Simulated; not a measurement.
All numbers below come from DFT PBE, scalar-relativistic, plane waves, PAW. Settings: cutoff 420 eV, Γ-centred meshes spaced at most about 0.3 Å⁻¹, and about 0.25 Å⁻¹ or finer for metals (2π included), Gaussian smearing. No spin polarisation.

These are static total energies at zero pressure.

Two forms of SrMgGa3 were relaxed alike.

A.

```cif
data_structure
_symmetry_space_group_name_H-M 'P6/mmm'
_symmetry_Int_Tables_number 191
_cell_length_a 6.1173
_cell_length_b 6.1173
_cell_length_c 6.9004
_cell_angle_alpha 90.000
_cell_angle_beta 90.000
_cell_angle_gamma 120.000
_cell_volume 223.63
loop_
_atom_site_label
_atom_site_type_symbol
_atom_site_symmetry_multiplicity
_atom_site_Wyckoff_symbol
_atom_site_fract_x
_atom_site_fract_y
_atom_site_fract_z
_atom_site_occupancy
Sr1 Sr 1 b 0.00000 0.00000 0.50000 1
Mg1 Mg 1 a 0.00000 0.00000 0.00000 1
Ga1 Ga 3 g 0.50000 0.00000 0.50000 1
```

B.

```cif
data_structure
_symmetry_space_group_name_H-M 'Pm-3m'
_symmetry_Int_Tables_number 221
_cell_length_a 5.8393
_cell_length_b 5.8393
_cell_length_c 5.8393
_cell_angle_alpha 90.000
_cell_angle_beta 90.000
_cell_angle_gamma 90.000
_cell_volume 199.10
loop_
_atom_site_label
_atom_site_type_symbol
_atom_site_symmetry_multiplicity
_atom_site_Wyckoff_symbol
_atom_site_fract_x
_atom_site_fract_y
_atom_site_fract_z
_atom_site_occupancy
Sr1 Sr 1 b 0.50000 0.50000 0.50000 1
Mg1 Mg 1 a 0.00000 0.00000 0.00000 1
Ga1 Ga 3 c 0.00000 0.50000 0.50000 1
```

Question: Which would you expect to be lower, and how large is the difference?

Answer: A is lower, by 0.33 eV/atom. A has space group P6/mmm (No. 191), 44.7 Å³/atom and no gap on its mesh; B has the antiperovskite type, space group Pm-3m (No. 221), 39.8 Å³/atom and no gap. Counting all near atoms (those within 1.25 times the shortest distance at each site; a plus sign parts nearer from farther groups), A has Sr 6+2, Mg 2, Ga 6 and B has Sr 6, Mg 12+8, Ga 2. The lower one is the more open, so pressure narrows the difference. Even the lower one lies +0.53 eV/atom against the reference forms of the elements (uncorrected), so neither is stable at this level. In A, around Sr lie 6 Ga at 3.06 Å and 2 Mg at 3.45 Å; Mg is surrounded by 2 Sr at 3.45 Å; around Ga lie 2 Sr at 3.06 Å and 4 Ga at 3.06 Å. In B, Sr is surrounded by 6 Ga at 2.92 Å; Mg is surrounded by 12 Ga at 4.13 Å (long contacts); Ga has 2 Sr at 2.92 Å, 4 Mg at 4.13 Å and 8 Ga at 4.13 Å. Both come from invented guesses. The lowest form computed isn't among them: it has space group Cm (No. 8), 23.4 Å³/atom and lies 0.82 eV/atom below the best shown.

Cells relaxed within their symmetry can be saddle points. Some structure types and database cells were kept out of the candidates from the start, so a known form may be missing.
